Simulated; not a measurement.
## BaZn2 and its competing phases

Method: DFT PBE, scalar-relativistic, plane waves, PAW. All cells share a 420 eV cutoff and Γ-centred k meshes spaced at most about 0.3 Å⁻¹ (about 0.25 or finer for metals, 2π included). No spin polarisation.

The zero of energy is the elements' standard structures at the same level; no fitted shifts are applied.

Temperature and zero-point effects are left out.

The competitors are the elements and 5 reference phases of this chemical system (from databases or known types: Ba2Zn, BaZn, BaZn13, BaZn2, BaZn5), relaxed at the same level; other known phases may be missing.

The candidate was reached from: random cell.

```xyz
3
Lattice="0.0000 3.6248 3.6248 3.6248 0.0000 3.6248 3.6248 3.6248 0.0000" Properties=species:S:1:pos:R:3 pbc="T T T"
Ba    5.4372    5.4372    5.4372
Zn    1.8124    1.8124    1.8124
Zn    0.0000    0.0000    0.0000
```

**Question.** Where does it stand against these competitors?

**Answer.** Not the lowest form: another structure of the same formula lies lower. Its formation energy is 0.025 eV/atom. The lowest competing phase at this composition is this:

| phase | space group | source | share of atoms | ΔE_f (eV/atom) |
| --- | --- | --- | --- | --- |
| BaZn2 | C2/c (No. 15) | Materials Project | 1.0000 | -0.206 |

The candidate lies 0.23 eV/atom above this phase. The candidate matches no cell in the subsets of the Crystallography Open Database and the Materials Project at hand. A phase this far over the hull is unlikely to be made.
